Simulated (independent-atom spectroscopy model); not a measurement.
## X-ray reflectivity of CoSi₂ / InSb / SiC

Model calculation of the specular X-ray reflectivity by Parratt recursion with Névot-Croce roughness and Henke factors; no beam divergence or background; θ is the grazing angle of incidence, not 2θ. Photon energy 8047.8 eV; layers from the top.

```
layer  density (g/cm³)  thickness (nm)  roughness of its top (nm)
CoSi₂             4.39            31.3                       0.77
 InSb              5.1            2.36                       0.79
  SiC             3.21       substrate                       0.25
```

```tsv
θ (°)	log₁₀ R
0.08	-0.02
0.11	-0.03
0.14	-0.04
0.17	-0.05
0.2	-0.07
0.23	-0.09
0.26	-0.14
0.29	-0.30
0.32	-0.90
0.35	-0.99
0.38	-1.45
0.41	-1.62
0.44	-1.58
0.47	-1.96
0.5	-2.27
0.53	-2.06
0.56	-2.18
0.59	-2.67
0.62	-2.71
0.65	-2.48
0.68	-2.63
0.71	-3.18
0.74	-3.14
0.77	-2.86
0.8	-2.99
0.83	-3.56
0.86	-3.61
0.89	-3.23
0.92	-3.29
0.95	-3.82
0.98	-4.13
1.01	-3.61
1.04	-3.58
1.07	-4.01
1.1	-4.69
1.13	-4.02
1.16	-3.87
1.19	-4.18
1.22	-5.14
1.25	-4.48
1.28	-4.17
1.31	-4.36
1.34	-5.25
1.37	-5.02
1.4	-4.50
1.43	-4.56
1.46	-5.23
1.49	-5.74
1.52	-4.85
1.55	-4.78
```

The reflectivity stays below one half from 0.32° on. Away from its ends the grid shows 10 minima deeper than 0.02 in log₁₀ R, and log₁₀ R is -4.8 at 1.55°.
